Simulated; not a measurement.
Input file for the unnamed code:

Unnamed-code input:
```yaml
crystal:
  lattice:
    - [5.3783426351, -2.7939814425, 0.0]
    - [5.3783426351, 2.7939814425, 0.0]
    - [0.0, 0.0, 5.5944750787]
  atoms:
    - { symbol: Co, position: [0.6167013894, 0.6167013894, 0.0] }
    - { symbol: Co, position: [0.3832986106, 0.3832986106, 0.0] }
    - { symbol: Co, position: [0.8832986106, 0.8832986106, 0.5] }
    - { symbol: Co, position: [0.1167013894, 0.1167013894, 0.5] }
    - { symbol: Ge, position: [0.6585775402, 0.3414224598, 0.6588192341] }
    - { symbol: Ge, position: [0.3414224598, 0.6585775402, 0.3411807659] }
    - { symbol: Ge, position: [0.8414224598, 0.1585775402, 0.1588192341] }
    - { symbol: Ge, position: [0.1585775402, 0.8414224598, 0.8411807659] }
    - { symbol: Ge, position: [0.0019526463, 0.4980473537, 0.75] }
    - { symbol: Ge, position: [0.9980473537, 0.5019526463, 0.25] }
    - { symbol: Ge, position: [0.4980473537, 0.0019526463, 0.25] }
    - { symbol: Ge, position: [0.5019526463, 0.9980473537, 0.75] }
kpoints:
  mp_grid: { grid: [8, 8, 8] }
basis: { xc_grid: 2 }
hamiltonian:
  xc: pbesol
  pseudopotentials: { kind: paw }
scf:
  occupations: { method: gaussian, width: 0.05 }
relax:
  f_tol: 0.002
  max_steps: 60
  cell: { stress_tol: 0.015 }
output: { eigenvalues: true }
```

Output (shortened):

```
Relaxation: its limit of steps is 60 (relax.max_steps)
Pseudopotentials: kind: paw
Pseudopotential: Co, paw, valence charge 17
Pseudopotential: Ge, paw, valence charge 14
Functional definition: PBEsol
Crystal: 12 atoms, lattice volume = 168.136 Å³
Basis set: ecut = 420 eV, 3291 PW (Γ), exchange–correlation on 90×90×80 points (8 copies of the dense FFT grid, shifted against one another)
Bands: 108, of which v1, the nominal top of the filled ones, is band 90 counted from 1 (89 counted from 0)
Symmetry: 8 space group operations
Space group: Cmce (ITA 64), of the structure as read, at distance tolerance 5.5e-5 Å
k-points: 105 of 512
PAW frozen core: Co, regenerated for the run's functional, and the local potential with it
PAW frozen core: Ge, regenerated for the run's functional, and the local potential with it
Initial wavefunctions: pseudopotential atomic-orbital guess
Eigensolver: davidson
Functional: x = pbesol(κ = 0.804, μ = 0.12345679012345678), c = pbesol(β = 0.046)
all-band conjugate gradients solve this SCF's bands
SCF 1 converged in 8 iterations: F = -54402.783446 eV  dr2 = 8.71e-8
relax step   1: F+E_penalty+E_count = -54402.78344646 eV  Δ(F+E_penalty+E_count) = +0.000e0 eV  max|allowed force component| = 4.960e-3 eV/Å  Δτ_max = 0.0000 Å  P = +0.012 GPa  Ω = 168.136 Å³  (8 SCF iters, dr2 threshold 1.00e-7 eV, accepted)
density extrapolation: transplant  |δρ|_rms = 3.802e-2 e/Å³  SAD shift = 6.484e-3 e/Å³
Crystal: 12 atoms, lattice volume = 168.148 Å³
Initial density: handed on by an earlier stage of this run
Initial wavefunctions: those handed on with the density
SCF 2 converged in 6 iterations: F = -54402.783493 eV  dr2 = 2.29e-10
relax step   2: F+E_penalty+E_count = -54402.78349272 eV  Δ(F+E_penalty+E_count) = -4.626e-5 eV  max|allowed force component| = 1.910e-3 eV/Å  Δτ_max = 0.0010 Å  P = +0.002 GPa  Ω = 168.148 Å³  energy of the carried Pulay correction = -5.277e-6 eV  (6 SCF …
density extrapolation: transplant  |δρ|_rms = 3.802e-2 e/Å³  SAD shift = 4.221e-4 e/Å³
Crystal: 12 atoms, lattice volume = 168.150 Å³
SCF 3 converged in 6 iterations: F = -54402.783494 eV  dr2 = 5.22e-12
relax step   3: F+E_penalty+E_count = -54402.78349365 eV  Δ(F+E_penalty+E_count) = -9.361e-7 eV  max|allowed force component| = 1.325e-3 eV/Å  Δτ_max = 0.0001 Å  P = +0.000 GPa  Ω = 168.150 Å³  energy of the carried Pulay correction = -6.372e-6 eV  (6 SCF …
Crystal: 12 atoms, lattice volume = 168.150 Å³
Initial wavefunctions: pseudopotential atomic-orbital guess (no wavefunctions were taken with the density)
SCF 4 converged in 8 iterations: F = -54402.783499 eV  dr2 = 1.55e-15
relax step   4: F+E_penalty+E_count = -54402.78349944 eV  Δ(F+E_penalty+E_count) = -5.786e-6 eV  max|allowed force component| = 1.326e-3 eV/Å  Δτ_max = 0.0000 Å  P = +0.000 GPa  Ω = 168.150 Å³  stress off target by 5.10e-3 GPa  SCF on the basis re-selected at …
SCF converged after 8 iterations
Stability not checked: this state was not tested for a lower state beside it, because too few of the mixer's solves of this state at the end of the SCF gave a …
Free energy (F): -54402.783499 eV
Harris-Foulkes:  -54402.783499 eV  (|F-HF|=1.46e-11)
Internal energy: -54402.776683 eV  (E = F + TS)
E sigma→0 (E₀):  -54402.780091 eV
Entropy (-TS):   -0.006817 eV (-0.568 meV/atom)
Fermi energy:    14.812815 eV
--- Per-component energies (eV) ---
  E_band       = -1698.485519
  E_kinetic    = 2735.774414
  E_local      = -29469.579006  (includes V_loc(G=0)·N_el)
  E_nonlocal   = 5195.953440
  E_hartree    = 12833.125219
  E_xc         = -1242.232092
  E_vxc        = -1351.420264  (∫ρ·V_xc dr)
  E_paw        = -21774.988694  (= ΣΔE_a)
  E_vpaw       = -4475.467369  (= ΣTr[D̂ρ^β])
  E_aug_tail   = 0.002826  (compensation charges beyond the density's cutoff)
  E_ewald      = -22688.929957
  E_core_change = 8.097167  (= ΣΔE_core)
  E_smearing   = -0.006817  (= −TS)
  E_closure    =  0.000000  (closes the sum)
  Σ components = -54402.783499   (vs F -54402.783499, Δ=0.00e0)
--- Forces (eV/Å), atoms counted from 1 ---
  atom   1  Co    -0.00003738     0.00000000     0.00000000
  atom   2  Co     0.00003738     0.00000000     0.00000000
  atom   3  Co     0.00003738     0.00000000     0.00000000
  atom   4  Co    -0.00003738     0.00000000     0.00000000
  atom   5  Ge     0.00000000    -0.00132582    -0.00082329
  atom   6  Ge     0.00000000     0.00132582     0.00082329
  atom   7  Ge     0.00000000     0.00132582    -0.00082329
  atom   8  Ge     0.00000000    -0.00132582     0.00082329
  atom   9  Ge     0.00000000     0.00013514     0.00000000
  atom  10  Ge     0.00000000    -0.00013514     0.00000000
  atom  11  Ge     0.00000000    -0.00013514     0.00000000
  atom  12  Ge     0.00000000     0.00013514     0.00000000
  max |Σ_I F_I| component: 2.60e-18 eV/Å
--- Stress (GPa, compression-positive) ---
        0.001866       0.000000       0.000000
        0.000000      -0.005104       0.000000
        0.000000       0.000000       0.004327
  P = ⅓ Tr σ = 0.0004 GPa (0.004 kbar)
  The stress holds the Pulay correction. Without it, at fixed plane waves, as pw.x and ABINIT print it: P = -0.0745 GPa
  The stress includes an estimate of the error left by incomplete SCF convergence (largest component 0.0000 GPa).
--- Band table (eV; the first three rows and the last of 105) ---
  k-point 0: bands = ["-79.5062", "-79.5061", "-79.4974", "-79.4974", "-43.0281", "-43.0276", "-42.9555", "-42.9551", "-42.9530", "-42.9523", "-42.9470", "-42.9464", "-42.9440", "-42.9437", "-42.9432", "-42.9430", "-9.7918", "-9.7666", "-9.7426", "-9.7375", …
  k-point 1: bands = ["-79.5062", "-79.5061", "-79.4974", "-79.4974", "-43.0281", "-43.0276", "-42.9554", "-42.9551", "-42.9530", "-42.9524", "-42.9470", "-42.9464", "-42.9440", "-42.9438", "-42.9432", "-42.9430", "-9.7874", "-9.7649", "-9.7443", "-9.7348", …
  k-point 2: bands = ["-79.5062", "-79.5061", "-79.4974", "-79.4974", "-43.0280", "-43.0276", "-42.9554", "-42.9551", "-42.9529", "-42.9524", "-42.9469", "-42.9465", "-42.9439", "-42.9438", "-42.9432", "-42.9430", "-9.7768", "-9.7589", "-9.7483", "-9.7317", …
  k-point 104: bands = ["-79.5061", "-79.5061", "-79.4974", "-79.4974", "-43.0275", "-43.0275", "-42.9555", "-42.9555", "-42.9527", "-42.9527", "-42.9465", "-42.9465", "-42.9440", "-42.9440", "-42.9433", "-42.9433", "-9.7524", "-9.7524", "-9.7439", "-9.7439", …
  band table: 108 of 108 bands, residual norms ≤ 1.0e-3 eV
--- Relaxed structure (3 steps of the walk, 3 accepted, 1 SCFs on fresh bases) ---
  F+E_penalty+E_count = -54402.78349944 eV   max|allowed force component| = 1.326e-3 eV/Å   (the final SCF, on the basis selected at the relaxed cell)
to start a new deck from the relaxed geometry:
  cell:  # Å, volume = 168.1499 Å³
    - [5.379456399061635, -2.7952207654950953, 0.0]
    - [5.379456399061635, 2.7952207654950953, 0.0]
    - [0.0, 0.0, 5.591290684660529]
  atoms:
    - { symbol: Co, position: [0.6166985395987411, 0.6166985395987411, 0.0] }
    - { symbol: Co, position: [0.3833014604012589, 0.3833014604012589, 0.0] }
    - { symbol: Co, position: [0.883301460401259, 0.883301460401259, 0.5] }
    - { symbol: Co, position: [0.11669853959874107, 0.11669853959874107, 0.5] }
    - { symbol: Ge, position: [0.6587173820539136, 0.3412826179460864, 0.6587086410590315] }
    - { symbol: Ge, position: [0.3412826179460864, 0.6587173820539136, 0.3412913589409686] }
    - { symbol: Ge, position: [0.8412826179460864, 0.1587173820539136, 0.15870864105903143] }
    - { symbol: Ge, position: [0.1587173820539136, 0.8412826179460864, 0.8412913589409687] }
    - { symbol: Ge, position: [0.001946407975983111, 0.4980535920240169, 0.7500000000000001] }
    - { symbol: Ge, position: [0.9980535920240169, 0.5019464079759831, 0.25] }
    - { symbol: Ge, position: [0.4980535920240169, 0.001946407975983111, 0.25] }
    - { symbol: Ge, position: [0.5019464079759831, 0.9980535920240169, 0.7500000000000001] }
```

Cost: about 5 core-minutes (a rough figure) on shared cores.

The workflow started from a Materials Project entry (that database holds measured and hypothetical structures alike); the Crystallography Open Database copy checked does not list it. Whether it is the stable phase at ambient conditions was not checked. The PBEsol relaxation kept the symmetry of its start; its stability against distortions is not shown here. The run is not spin-polarised. Spin–orbit coupling is left out wherever it is not named.

Potentials: the later of the program's two PAW sets.

The unnamed code is a plane-wave DFT program.
